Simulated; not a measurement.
YPO$_{4}$ in space group I4_1/amd (No. 141; Y on 4a, P on 4b, O on 16h) under volume change, the unnamed program at the r²SCAN level (PAW), shape and atoms relaxed at each volume.

```tsv
V (Å³/atom)	E − E(relaxed) (meV/atom)	P (GPa)	gap on the k-mesh (eV)
10.889	54.2	17.84	7.04
11.248	22.4	10.72	6.89
11.607	5.2	4.83	6.74
11.966	0.0	0.00	6.59
12.325	4.5	-3.88	6.45
12.684	16.8	-6.97	6.32
13.043	35.2	-9.35	6.19
```

Problem. What does a third-order Birch–Murnaghan fit give for V₀, B₀ and B′?

Solution. V₀ = 11.97 Å³/atom, B₀ = 142 GPa, B′ = 6.1.

Problem. How does the gap respond to pressure near equilibrium?

Solution. dE_g/d ln V ≈ -4.7 eV, so dE_g/dP = −(dE_g/d ln V)/B₀ ≈ 33 meV/GPa (for the gap sampled on this mesh).

The first step of the workflow began from a Materials Project structure, measured or hypothetical; the Crystallography Open Database files this formula in space group No. 141, but the cells were not matched. Whether it is the stable phase at ambient conditions was not checked. Symmetry was held in the r²SCAN relaxation; whether a distortion lowers the energy is not shown. No spin polarisation was allowed. Scalar-relativistic: spin–orbit coupling is off unless named, which matters more the heavier the elements.

Potentials: the later of the program's two PAW sets.
